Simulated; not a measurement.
**Ba₂Na₂O₃: checking a database structure before trusting its electric field gradients**

The cell is a Materials Project structure (computed, not necessarily an observed phase), atoms as given.

Space group P2_1/c (No. 14); a = 8.1345, b = 6.0386, c = 5.9213 Å, β = 107.42°.

| site | Wyckoff | site symmetry | x | y | z |
| --- | --- | --- | --- | --- | --- |
| Na | 4e | 1 | 0.9379 | 0.3489 | 0.8202 |
| Ba | 4e | 1 | 0.6679 | 0.5538 | 0.3057 |
| O9 | 2a | -1 | 0.0000 | 0.5000 | 0.5000 |
| O11 | 4e | 1 | 0.6844 | 0.9845 | 0.3629 |

One atom of each set is listed.

Method: Kohn–Sham DFT, PBE, plane waves and PAW, scalar-relativistic, 420 eV cutoff, Γ-centred 3×4×4 k-points, Fermi–Dirac smearing 0.02 eV.

(1) Do the atoms and the cell lie near the calculated equilibrium?

## Answers

(1) Nearly. The largest force is 0.13 eV/Å, on atom 11 (O: 1 Na at 2.37 Å, 3 Ba at 2.62–2.77 Å; also 1 Na at 3.19 Å, 1 Ba at 3.27 Å), and the pressure is -1.2 GPa.

Run time: the run behind this (14 atoms in its input) took 22 s of wall time on one thread of Intel Xeon 6975P-C (Granite Rapids). The host was shared, so the time is rough. The program was a development build.
